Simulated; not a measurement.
Consider the following.

InPt$_{3}$C:
```yaml
crystal:
  lattice:
    - [4.22251, 0.00000, 0.00000]
    - [0.00000, 4.22251, 0.00000]
    - [0.00000, 0.00000, 4.22251]
  atoms:
    - { symbol: In, position: [0.00000, 0.00000, 0.00000] }
    - { symbol: Pt, position: [0.00000, 0.50000, 0.50000] }
    - { symbol: Pt, position: [0.50000, 0.00000, 0.50000] }
    - { symbol: Pt, position: [0.50000, 0.50000, 0.00000] }
    - { symbol: C, position: [0.50000, 0.50000, 0.50000] }
```

This is the r²SCAN-relaxed structure.

Problem. All from the unnamed program at the r²SCAN level (PAW), unless another level is named. Estimate the electronic character.

Solution. metallic (no gap).

Problem. And the density of states at the Fermi level?

Solution. 0.55 states/eV per atom (mean over ±0.08 eV).

Problem. What about the gap with spin–orbit coupling?

Solution. none (metallic).

Space group Pm-3m (anti-perovskite). The start of the workflow was typed in or built on a structure type; neither database checked (COD, Materials Project) lists it. Its standing as an ambient phase is unchecked. The r²SCAN relaxation kept the symmetry of its start; whether a distortion lowers the energy is not shown. No spin polarisation was allowed. Its formation energy is positive at this level, so the cell may be metastable or incomplete. Spin–orbit coupling is left out wherever it is not named.

Potentials: the earlier of the program's two PAW sets. The files were generated under PBE; for other functionals the program regenerates the frozen cores, and for LDA and PBEsol the local potential too.
